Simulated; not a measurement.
Relaxed-ion elastic tensor of SnC (zinc blende, F-43m) in GPa (Voigt order), plane-wave PAW PBEsol; density 6.81 g/cm³, 15.94 Å³ per atom.

```
 210  97.6  97.6   0.0   0.0   0.0
97.6   210  97.6   0.0   0.0   0.0
97.6  97.6   210   0.0   0.0   0.0
 0.0   0.0   0.0   118   0.0   0.0
 0.0   0.0   0.0   0.0   118   0.0
 0.0   0.0   0.0   0.0   0.0   118
```

### Question
Is the crystal mechanically stable?

### Answer
Yes: the smallest eigenvalue of C is 112 GPa.

### Question
Work out the Voigt, Reuss and Hill averages.

### Answer
K_V = 135, K_R = 135, K_H = 135; G_V = 93.1, G_R = 81.8, G_H = 87.5 GPa.

### Question
Give Young's modulus, Poisson's ratio, Pugh's ratio and the universal anisotropy index.

### Answer
E = 9KG/(3K + G) = 216 GPa; ν = 0.23; K/G = 1.54 (brittle by the Pugh limit of 1.75); A_U = 5G_V/G_R + K_V/K_R − 6 = 0.69.

### Question
Estimate the sound speeds and the Debye temperature.

### Answer
v_l = √((K + 4G/3)/ρ) = 6080 m/s, v_t = √(G/ρ) = 3580 m/s, mean 3970 m/s; Θ = (h/k)(3n/4πV)^(1/3) v_m = 470 K.

### Question
Give the Zener ratio and Young's modulus along [100], [110] and [111].

### Answer
A = 2C44/(C11 − C12) = 2.10; 1/E = S11 − 2(S11 − S12 − S44/2)Γ with Γ = 0, 1/4, 1/3 gives 148, 226, 274 GPa.

### Question
Solve the Christoffel equation for the three sound speeds along [100], [110], [111].

### Answer
Eigenvalues of C_ijkl n_j n_l equal ρv² (piezoelectric stiffening left out). In km/s, slowest first: [100] 4.16, 4.16, 5.55; [110] 2.87, 4.16, 6.32; [111] 3.36, 3.36, 6.55.

The start of the workflow was typed in or built on a structure type; neither database checked (COD, Materials Project) lists it. Whether it is the stable phase at ambient conditions was not checked. The PBEsol relaxation kept the symmetry of its start; of distortions, only those at the zone centre were tested. Its formation energy is positive at this level, so the cell may be metastable or incomplete. Spin–orbit coupling is left out wherever it is not named.

Potentials: the earlier of the program's two PAW sets. The files were generated under PBE; for other functionals the program regenerates the frozen cores, and for LDA and PBEsol the local potential too.
